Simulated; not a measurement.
# BiTe at a changed volume — electric field gradients

The cell is a structure deposited in the COD, relaxed with PBE at fixed cell and then changed (volume scaled by 0.94, ions relaxed).

Space group P-3m1 (No. 164); a = 4.3317, c = 23.5590 Å, γ = 120.00°.

| site | Wyckoff | site symmetry | x | y | z |
| --- | --- | --- | --- | --- | --- |
| Bi1 | 2c | 3m. | 0.0000 | 0.0000 | 0.1238 |
| Bi3 | 2d | 3m. | 0.3333 | 0.6667 | 0.2922 |
| Bi5 | 2d | 3m. | 0.6667 | 0.3333 | 0.4638 |
| Te7 | 2d | 3m. | 0.3333 | 0.6667 | 0.0504 |
| Te9 | 2d | 3m. | 0.6667 | 0.3333 | 0.2084 |
| Te11 | 2c | 3m. | 0.0000 | 0.0000 | 0.3663 |

One atom of each set is listed.

Method: Kohn–Sham DFT, PBE, plane waves and PAW, scalar-relativistic, 420 eV cutoff, Γ-centred 11×11×2 k-points, Fermi–Dirac smearing 0.05 eV.

C_Q = eQV_zz/h, which is 24.18 MHz for Q = 1 b and V_zz = 10²¹ V/m²; η = (V_xx − V_yy)/V_zz.

209Bi: I = 9/2, Q = -516.0 mb. Quadrupole moments are those of Pyykkö's year-2017 table.

```
site  atoms                     first shell  V_zz (10²¹ V/m²)     η  C_Q (MHz)
 Bi1      2             6 Te at 3.04–3.20 Å              2.14  0.00      -26.7
 Bi3      2             6 Te at 3.05–3.19 Å              3.98  0.00      -49.7
 Bi5      2  3 Bi at 3.03 Å, 3 Te at 3.39 Å              8.14  0.00       -102
 Te7      2  3 Bi at 3.04 Å, 3 Te at 3.45 Å              1.65  0.00          –
 Te9      2             6 Bi at 3.19–3.20 Å              8.95  0.00          –
Te11      2             6 Bi at 3.05–3.39 Å              2.51  0.00          –
```

An axis of threefold or higher order runs through Bi1, Bi3, Bi5, Te7, Te9 and Te11, so V_zz lies along it and η is zero.

Te has no stable isotope with a ground-state quadrupole moment in the table, so no C_Q is given.

Spin–orbit coupling is left out, which by the program's warning shifts gradients at and beside heavy atoms such as Bi by some per cent, and by up to a factor of two. With a gap of 0.20 eV under a smearing of 0.05 eV the band edges are partly filled, so small gradients can hang on the smearing and the k-mesh. At this changed cell the PBE pressure is 5 GPa.

The relaxation (4 steps) took 75 s of wall time (4.5 min of CPU time) and 2 GiB at its peak, on 4 threads of Intel Xeon Platinum 8259CL CPU @ 2.50GHz (Skylake/Cascade Lake) (x86_64; 16 cores open to the job, memory cap 8.0 GiB, no GPU), a shared host with a load of 0.4 a core.
